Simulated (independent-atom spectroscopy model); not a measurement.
**Ion backscattering of Ba₂ScCuO₄**

Material: Ba₂ScCuO₄, density 5.269 g/cm³ (from a DFT-relaxed cell). Calculated for a thin film: kinematic factor at the mean atomic weight, Rutherford cross section in the laboratory frame with L'Ecuyer screening, area = atoms × cross section. Energy loss, isotope splitting and nuclear resonances are left out, resolution is ideal, and atoms about as light as the ion give no peak.

Input settings:

```yaml
task: "rbs"
elements: ["Ba", "Sc", "Cu", "O"]
counts: [2, 1, 1, 4]
density: 5.269   # g/cm^3
ion: "He"
ion_energy: 2.0   # MeV
scattering_angle: 165   # deg
```

Conditions: 2 MeV ⁴He ions, scattering angle 165°.

```tsv
energy (keV)	assignment	relative intensity	kinematic factor	cross section (b/sr)
732	O	3.6	0.3659	0.0757
1408	Sc	7.0	0.7040	0.581
1561	Cu	13.4	0.7804	1.11
1783	Ba	100.0	0.8917	4.15
```

**Question.** How do the shares of the listed intensity compare with the atomic fractions?

**Answer.** Ba: 80.6 % of the intensity, 25.0 % of the atoms; Cu: 10.8 % of the intensity, 12.5 % of the atoms; Sc: 5.6 % of the intensity, 12.5 % of the atoms; O: 2.9 % of the intensity, 50.0 % of the atoms. The Rutherford cross section grows roughly as Z².
